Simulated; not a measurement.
BaZrS₃:
```xyz
20
Lattice="7.1291 0.0000 0.0000 0.0000 10.0256 0.0000 0.0000 0.0000 7.0388" Properties=species:S:1:pos:R:3 pbc="T T T"
Ba     0.3314     2.5064     0.0691
Ba     6.7977     7.5192     6.9697
Ba     3.2331     7.5192     3.5885
Ba     3.8959     2.5064     3.4503
Zr     0.0000     0.0000     3.5194
Zr     3.5645     0.0000     0.0000
Zr     3.5645     5.0128     0.0000
Zr     0.0000     5.0128     3.5194
S      7.0875     2.5064     3.9613
S      0.0415     7.5192     3.0775
S      3.6061     7.5192     0.4419
S      3.5230     2.5064     6.5969
S      1.5073     9.6963     5.5503
S      5.6218     0.3292     1.4885
S      2.0573     0.3292     2.0309
S      5.0718     9.6963     5.0079
S      5.0718     5.3420     5.0079
S      2.0573     4.6836     2.0309
S      5.6218     4.6836     1.4885
S      1.5073     5.3420     5.5503
```

Relaxed with r²SCAN. Special points in fractions of this cell's reciprocal vectors: Γ (0.000, 0.000, 0.000); X (0.500, 0.000, 0.000); S (0.500, 0.500, 0.000); Y (0.000, 0.500, 0.000); Z (0.000, 0.000, 0.500); U (0.500, 0.000, 0.500); R (0.500, 0.500, 0.500); T (0.000, 0.500, 0.500).

Task: List the band energies nearest the valence-band maximum at these points for r²SCAN in a plane-wave PAW code.

Result: In eV from the valence-band maximum; about four levels below and three above (degenerate sets whole), none deeper than 8.9 eV; points with the same levels are listed once.

```csv
k,below,above
Γ,-0.10 -0.06 -0.03 0.00,1.36 1.42 1.50
X,-0.50 -0.50 -0.20 -0.20,2.37 2.37 2.51 2.51
S,-0.31 -0.31 -0.31 -0.31,2.78 2.78 2.78 2.78
Y,-0.26 -0.26 -0.17 -0.17,1.53 1.53 2.38 2.38
Z,-0.45 -0.45 -0.26 -0.26,2.41 2.41 2.50 2.50
U,-0.37 -0.37 -0.01 -0.01,1.47 1.47 2.78 2.78
R,-0.33 -0.33 -0.33 -0.33,2.50 2.50 2.50 2.50
T,-0.35 -0.35 -0.27 -0.27,2.72 2.72 2.73 2.73
```

Space group Pnma. Symmetry was held in the r²SCAN relaxation. No spin polarisation was allowed. Spin–orbit coupling is left out wherever it is not named.

Potentials: the later of the program's two PAW sets.
